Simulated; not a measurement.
A geometry of In away from equilibrium: the start of the relaxation of a generated trial cell of In in the AFLOW prototype A_tI8_139_h (as in C). The numbers are results of PBE (plane waves to 420 eV, PAW, scalar-relativistic), not measurements. Γ-centred k-mesh 9×9×9 on the run's cell (coarser than for final values), Fermi–Dirac smearing 0.05 eV.

```xyz
4
Lattice="-3.6322 3.6322 2.0852 3.6322 -3.6322 2.0852 3.6322 3.6322 -2.0852" Properties=species:S:1:pos:R:3:forces:R:3 pbc="T T T" free_energy=-22387.952 pressure_GPa=20.9
In     1.3015     1.3015     0.0000    0.0850    0.0850    0.0000
In    -2.3307     2.3307     2.0852    0.0850   -0.0850    0.0000
In     2.3307    -2.3307     2.0852   -0.0850    0.0850    0.0000
In     2.3307     2.3307     2.0852   -0.0850   -0.0850    0.0000
```

Positions in Å, forces in eV/Å, free energy of the cell in eV (comparable only within this code, potentials and settings). Largest force: 0.12 eV/Å, on In1, In2, In3, In4 (atoms numbered as listed); the geometry lies 0.83 eV/atom above the end of its relaxation.

No spin polarisation in the result.

The run could not lose the symmetry of its start: the end is stationary, and may be a saddle point rather than a minimum.

The end of the path is a generated cell of In: the first start was made by placing the elements on the sites of a structure type, and it relaxed to simple cubic In (Pm-3m, one atom per primitive cell), a hypothetical form at ambient pressure. The known form of In, body-centred tetragonal, shares space group No. 139 with the trial cell above but is a different structure, with one atom per primitive cell.
